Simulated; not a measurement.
LiTaO3:
```
LiTaO3
1.0
    2.56788     1.48256     4.59858
   -2.56788     1.48256     4.59858
    0.00000    -2.96513     4.59858
Li Ta O
2 2 6
Direct
  0.28265   0.28265   0.28265
  0.78265   0.78265   0.78265
  0.99953   0.99953   0.99953
  0.49953   0.49953   0.49953
  0.61584   0.22504   0.86513
  0.22504   0.86513   0.61584
  0.86513   0.61584   0.22504
  0.11584   0.36513   0.72504
  0.72504   0.11584   0.36513
  0.36513   0.72504   0.11584
```

Relaxed with r²SCAN. Special points in fractions of this cell's reciprocal vectors: Γ (0.000, 0.000, 0.000); T (0.500, 0.500, 0.500); H2 (0.764, 0.236, 0.500); H0 (0.500, -0.236, 0.236); L (0.500, 0.000, 0.000); S0 (0.368, -0.368, 0.000); S2 (0.632, 0.000, 0.368); F (0.500, 0.000, 0.500).

Q: List the band energies nearest the valence-band maximum at these points for plane-wave PAW r²SCAN with spin–orbit coupling.

A: In eV from the valence-band maximum; about four levels below and three above (degenerate sets whole), none deeper than 8.9 eV; points with the same levels are listed once.

```csv
k,below,above
Γ,-0.06 -0.06 -0.03 -0.03,4.24 4.24 4.35 4.35
T,-0.29 -0.29 -0.29 -0.29,5.64 5.64 5.64 5.64
H2,-0.34 -0.34 -0.30 -0.30,4.74 4.74 4.97 4.97
L,-0.27 -0.27 -0.25 -0.25,5.03 5.03 5.12 5.12
S0,-0.47 -0.44 -0.17 -0.16,4.40 4.58 5.00
F,-0.46 -0.46 -0.27 -0.27,4.36 4.36 5.02 5.02
```

Space group R3c. The cell was relaxed with r²SCAN under the symmetry of its start; of distortions, only those at the zone centre were tested. The run is not spin-polarised.

Potentials: the earlier of the program's two PAW sets. The files were generated under PBE; for other functionals the program regenerates the frozen cores, and for LDA and PBEsol the local potential too.
